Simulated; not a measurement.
A starting guess for AlRu2C:

```yaml
crystal:
  lattice:
    - [2.88510, 0.00000, 0.00000]
    - [-1.44255, 2.49857, 0.00000]
    - [0.00000, 0.00000, 12.86900]
  atoms:
    - { symbol: Al, position: [0.66667, 0.33333, 0.25000] }
    - { symbol: Al, position: [0.33333, 0.66667, 0.75000] }
    - { symbol: Ru, position: [0.33333, 0.66667, 0.41494] }
    - { symbol: Ru, position: [0.66667, 0.33333, 0.58506] }
    - { symbol: Ru, position: [0.66667, 0.33333, 0.91494] }
    - { symbol: Ru, position: [0.33333, 0.66667, 0.08506] }
    - { symbol: C, position: [0.00000, 0.00000, 0.50000] }
    - { symbol: C, position: [0.00000, 0.00000, 0.00000] }
```

Q: What pressure and largest force component does plane-wave PAW r²SCAN find here?

A: 25.2 GPa and 3.10 eV/Å.

Q: Cell and atoms are relaxed under the start's symmetry. What changes?

A: The volume grows by 3.1 % and the energy changes by -133 meV/atom; space group P6_3/mmc. Structure at the end of this first relaxation, on a coarse k-mesh:
```yaml
crystal:
  lattice:
    - [2.87006, 0.00000, 0.00000]
    - [-1.43503, 2.48555, 0.00000]
    - [0.00000, 0.00000, 13.40523]
  atoms:
    - { symbol: Al, position: [0.66667, 0.33333, 0.25000] }
    - { symbol: Al, position: [0.33333, 0.66667, 0.75000] }
    - { symbol: Ru, position: [0.33333, 0.66667, 0.40368] }
    - { symbol: Ru, position: [0.66667, 0.33333, 0.59632] }
    - { symbol: Ru, position: [0.66667, 0.33333, 0.90368] }
    - { symbol: Ru, position: [0.33333, 0.66667, 0.09632] }
    - { symbol: C, position: [0.00000, 0.00000, 0.50000] }
    - { symbol: C, position: [0.00000, 0.00000, 0.00000] }
```

The start of the workflow was typed in or built on a structure type; neither database checked (COD, Materials Project) lists it. Its standing as an ambient phase is unchecked. The r²SCAN relaxation kept the symmetry of its start; whether a distortion lowers the energy is not shown. The run is not spin-polarised.

Potentials: the earlier of the program's two PAW sets. The files were generated under PBE; for other functionals the program regenerates the frozen cores, and for LDA and PBEsol the local potential too.
